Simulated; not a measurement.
Consider the following.

Pt$_{3}$W:
Space group Pm-3m (No. 221); a = 3.9228 Å, b = 3.9228 Å, c = 3.9228 Å, α = 90.00°, β = 90.00°, γ = 90.00°

```json
[
 {"atom": "Pt", "site": "3c", "symmetry": "4/mm.m", "x": "0.0000", "y": "0.5000", "z": "0.5000"},
 {"atom": "W", "site": "1a", "symmetry": "m-3m", "x": "0.0000", "y": "0.0000", "z": "0.0000"}
]
```

This is the PBEsol-relaxed structure.

Q: All from PBEsol (plane waves, PAW), unless another level is named. Give the formation energy from the elements (no fitted shifts).

A: -5.5 kJ/mol of atoms.

Q: What about the density of states at the Fermi level?

A: 1.8 states/eV per atom (mean over ±0.08 eV).

The cell is a constructed one: a structure type filled with these elements; neither database checked (COD, Materials Project) lists it. Whether it is the stable phase at ambient conditions was not checked. Symmetry was held in the PBEsol relaxation; whether a distortion lowers the energy is not shown. The run is not spin-polarised. The references are the lowest solids computed at this level, not always the standard phases. Scalar-relativistic: spin–orbit coupling is off unless named, which matters more the heavier the elements.

Potentials: the earlier of the program's two PAW sets. The files were generated under PBE; for other functionals the program regenerates the frozen cores, and for LDA and PBEsol the local potential too.
